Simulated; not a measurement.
Relaxed MgSe (rock salt):

```xyz
4
Lattice="0.0000 5.5084 5.5084 2.7542 0.0000 2.7542 2.7542 2.7542 0.0000" Properties=species:S:1:pos:R:3 pbc="T T T"
Se     0.0000     0.0000     0.0000
Se     2.7542     5.5084     2.7542
Mg     2.7542     2.7542     2.7542
Mg     2.7542     5.5084     5.5084
```

A phonon eigenvector at L = (0.5, 0.0, 0.0) is frozen into this cell: atom i moves by Q times the vector below, so Q is the largest atomic displacement, in Å. The cell is held. It is one choice among 2 degenerate patterns. (q is in reciprocal vectors of the primitive cell; the cell shown is doubled to hold the pattern.)

| atom | x | y | z |
|---|---|---|---|
| Se1 | -0.285 | 0.520 | -0.805 |
| Se2 | 0.285 | -0.520 | 0.805 |

Atoms not listed stay in place.

Computed with PBE (plane waves to 420 eV, PAW, scalar-relativistic). k mesh 5×10×10 (Γ-centred), Fermi-Dirac smearing 0.05 eV. E stands for the smeared free energy. Compression counts positive. MgSe was relaxed with its symmetry unable to fall. The zero of ΔE is the undisplaced structure.

```json
[
 {"Q (Å)": "-0.280", "ΔE (eV/cell)": "0.2217", "−dE/dQ from forces (eV/Å)": "1.719", "P (GPa)": "2.05"},
 {"Q (Å)": "-0.233", "ΔE (eV/cell)": "0.1498", "−dE/dQ from forces (eV/Å)": "1.369", "P (GPa)": "1.42"},
 {"Q (Å)": "-0.187", "ΔE (eV/cell)": "0.0935", "−dE/dQ from forces (eV/Å)": "1.049", "P (GPa)": "0.91"},
 {"Q (Å)": "-0.140", "ΔE (eV/cell)": "0.0514", "−dE/dQ from forces (eV/Å)": "0.756", "P (GPa)": "0.51"},
 {"Q (Å)": "-0.093", "ΔE (eV/cell)": "0.0225", "−dE/dQ from forces (eV/Å)": "0.489", "P (GPa)": "0.23"},
 {"Q (Å)": "-0.047", "ΔE (eV/cell)": "0.0056", "−dE/dQ from forces (eV/Å)": "0.239", "P (GPa)": "0.05"},
 {"Q (Å)": "0.000", "ΔE (eV/cell)": "0.0000", "−dE/dQ from forces (eV/Å)": "0.000", "P (GPa)": "0.00"},
 {"Q (Å)": "0.047", "ΔE (eV/cell)": "0.0056", "−dE/dQ from forces (eV/Å)": "-0.239", "P (GPa)": "0.05"},
 {"Q (Å)": "0.093", "ΔE (eV/cell)": "0.0225", "−dE/dQ from forces (eV/Å)": "-0.489", "P (GPa)": "0.23"},
 {"Q (Å)": "0.140", "ΔE (eV/cell)": "0.0514", "−dE/dQ from forces (eV/Å)": "-0.756", "P (GPa)": "0.51"},
 {"Q (Å)": "0.187", "ΔE (eV/cell)": "0.0935", "−dE/dQ from forces (eV/Å)": "-1.049", "P (GPa)": "0.91"},
 {"Q (Å)": "0.233", "ΔE (eV/cell)": "0.1498", "−dE/dQ from forces (eV/Å)": "-1.369", "P (GPa)": "1.42"},
 {"Q (Å)": "0.280", "ΔE (eV/cell)": "0.2217", "−dE/dQ from forces (eV/Å)": "-1.719", "P (GPa)": "2.05"}
]
```

Summary:

| Property | Result |
|---|---|
| Energy at Q = 0.280 Å | 221.7 meV/cell |
| Space group of the distorted cell | P-1 (No. 2), lowered from Fm-3m |
| Symmetry of the curve | even: the same for both signs |
| Shape of the curve | a single well with its minimum at or next to zero displacement |
| Harmonic wavenumber from the curvature (finite differences) | 94 cm⁻¹ |
| Wavenumber by perturbation theory (DFPT, on another k mesh) | 93 cm⁻¹ |

(For displaced atoms, the force is minus the slope of the energy, and its curvature is a force constant, which sets phonon frequencies.)
